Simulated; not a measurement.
A starting guess for KBr:

```xyz
2
Lattice="0.0000 3.2923 3.2923 3.2923 0.0000 3.2923 3.2923 3.2923 0.0000" Properties=species:S:1:pos:R:3 pbc="T T T"
K      0.0000     0.0000     0.0000
Br     3.2923     3.2923     3.2923
```

Problem. What pressure does the unnamed program at the PBE level (PAW) find here?

Solution. 0.8 GPa.

Problem. Cell and atoms are relaxed under the start's symmetry. What changes?

Solution. The volume grows by 5.3 % and the energy changes by -5 meV/atom; space group Fm-3m. Structure at the end of this first relaxation, on a coarse k-mesh:
```xyz
2
Lattice="0.0000 3.3498 3.3498 3.3498 0.0000 3.3498 3.3498 3.3498 0.0000" Properties=species:S:1:pos:R:3 pbc="T T T"
K      0.0000     0.0000     0.0000
Br     3.3498     3.3498     3.3498
```

The PBE relaxation kept the symmetry of its start.

Potentials: the later of the program's two PAW sets.
